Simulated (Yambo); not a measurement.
Given:

```
CELL_PARAMETERS angstrom
      2.50502     0.00000     0.00000
     -1.25251     2.16941     0.00000
      0.00000     0.00000     6.58925
ATOMIC_POSITIONS crystal
  B  0.00000 0.00000 0.00000
  B  0.33333 0.66667 0.50000
  N  0.33333 0.66667 0.00000
  N  0.66667 0.33333 0.50000
```

Workflow: norm-conserving PBEsol (Quantum ESPRESSO, 84 Ry, without SOC), then G0W0 in Yambo (6×6×2 Γ-centred k mesh, 139 bands and a 14 Ry block in the screening, 139 bands in G with the Bruneval-Gonze terminator, plasmon pole fitted at 27.2 eV).

### Question
Give the PBEsol and G0W0 gaps between the band edges found on this mesh, and say where the edges lie.

### Answer
Edges: H → M. PBEsol: 4.28 eV; G0W0: 5.90 eV. Nearest settings tried, and what they do to the gap: 85 bands in G: +10 meV; 47 bands in W, 47 bands in G: -1 meV; 6 Ry block (53 vectors against 225): -136 meV. Not varied: mesh. So the settings aren't converged at that level. 

Geometry relaxed with PBE+D3(BJ).

This is not the ordinary phase of the substance; no match was found in the copy of COD used, and its stability was not checked.
